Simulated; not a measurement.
# Si6C: a first pass over candidate cells

Method: DFT PBE, scalar-relativistic, plane waves, PAW. Each cell gets a short relaxation within its symmetry: 420 eV, a coarse mesh through Γ, smearing of 0.2 eV, at most 16 steps to 0.08 eV/Å and 0.8 GPa. No spin polarisation. Energies are free energies per atom, good to about 0.1 eV/atom between metallic cells, end volumes are rough, and groups of ends are read at 0.1 Å.

The candidates are structure types from databases with the species swapped, cells proposed by chemical analogy and random cells on Wyckoff sites, with guessed sizes.

```csv
#,made from,sites,V start (Å³/atom)
1,random sites (P4/mmm),"Si 4o, 2e; C 1d",16.6
2,Ti6O cell (P-31m),Si 6k; C 1a,17.0
3,proposed by analogy (Cmcm),"Si 8f, 8f, 8f; C 4c",17.0
4,random sites (Fm-3m),Si 24e; C 4b,16.8
5,random sites (Fm-3m),Si 24e; C 4a,14.4
6,Zn6Mo cell (Fm-3m),Si 24d; C 4a,15.6
7,random sites (Pm-3m),"Si 3c, 3d; C 1b",14.5
8,proposed by analogy (R-3),"Si 18f, 18f; C 6c",15.6
9,random sites (P-62m),Si 6i; C 1b,18.2
10,proposed by analogy (I4_1/amd),"Si 8e, 8e, 8e; C 4a",15.8
11,random sites (P6/mmm),Si 6i; C 1a,15.2
12,SF6 cell (Im-3m),Si 12e; C 2a,15.1
13,BaB6 cell (Pm-3m),Si 6f; C 1a,13.9
14,proposed by analogy (Im-3m),Si 12d; C 2a,17.0
15,random sites (P6/mmm),"Si 4h, 2c; C 1b",17.4
16,random sites (P6mm),Si 6e; C 1a,15.9
17,TcF6 cell (I4/mmm),"Si 8i, 4e; C 2a",19.8
18,LiC6 cell (P6/mmm),Si 6k; C 1a,12.0
19,random sites (Cmmm),"Si 8m, 4f; C 2b",16.8
20,random sites (P6/mmm),Si 6k; C 1b,15.3
21,random sites (P4mm),"Si 4f, 2c; C 1b",15.7
22,random sites (Pm-3),Si 6g; C 1a,16.9
23,CeB6 cell (Pm-3m),Si 6e; C 1b,13.7
24,random sites (F-43m),Si 24g; C 4b,14.5
25,proposed by analogy (R-3m),"Si 6c, 6c, 6c, 6c, 6c, 6c; C 6c",15.7
```

Task: What does the screen give?

Result: The lowest end has space group R-3 (No. 148) and 16.9 Å³/atom; only candidate 8 reaches it. The lowest start before relaxing, candidate 10, ends close behind. 2 other ends lie within 0.1 eV/atom of it, so the top isn't resolved yet.

```
 #  E start (eV/atom)  E end (eV/atom)  end group  V end (Å³/atom)       finished  same end as
 8               0.47             0.00        R-3             16.9            yes            -
10               0.32             0.03   I4_1/amd             17.2            yes            -
25               0.36             0.08       R-3m             17.6            yes            -
 3               0.92             0.32       Cmcm             17.6  stopped early            -
 2               0.68             0.45      P-31m             13.0            yes            -
 9               0.76             0.49      P-62m             13.9            yes            -
19               1.62             0.61       Cmmm             14.7            yes            -
 7               0.67             0.66      Pm-3m             15.0            yes            -
21               4.58             0.67     P4/mmm             22.9            yes            -
 4               0.98             0.71      Fm-3m             16.7            yes            -
 5               0.82             0.71      Fm-3m             16.6            yes            4
 1              12.47             0.73     P4/mmm             25.5  stopped early            -
15               4.88             0.77     P6/mmm             16.5            yes            -
 6               0.83             0.79      Fm-3m             14.1            yes            -
24               4.15             0.79      Fm-3m             14.1            yes            6
11               3.63             0.86     P6/mmm             15.3            yes            -
18               9.58             0.87     P6/mmm             16.5  stopped early            -
20              11.50             0.89     P6/mmm             17.7  stopped early            -
22               4.37             0.96       Pm-3             14.4            yes            -
12               2.05             1.03      Im-3m             19.6            yes            -
17               1.05             1.03      Im-3m             19.5            yes           12
14               1.32             1.08      Im-3m             21.0            yes            -
16               9.17             1.18       P6mm             20.8  stopped early            -
13               4.73             1.70      Pm-3m             27.5            yes            -
23               4.84             1.70      Pm-3m             27.5            yes           13
```

Energies count from the lowest end; groups are read at 0.1 Å. Cells stopped early, at the step cap or the time limit, are upper bounds. Ends are matched loosely, so a merged end can be a slightly distorted copy, and ends listed apart can be strained forms of one structure.

The runs shown took about 8.3 CPU minutes on Intel(R) Xeon(R) 6975P-C (Granite Rapids), a shared host. Some structure types and database cells were kept out of the candidates from the start, so a known form may be missing.
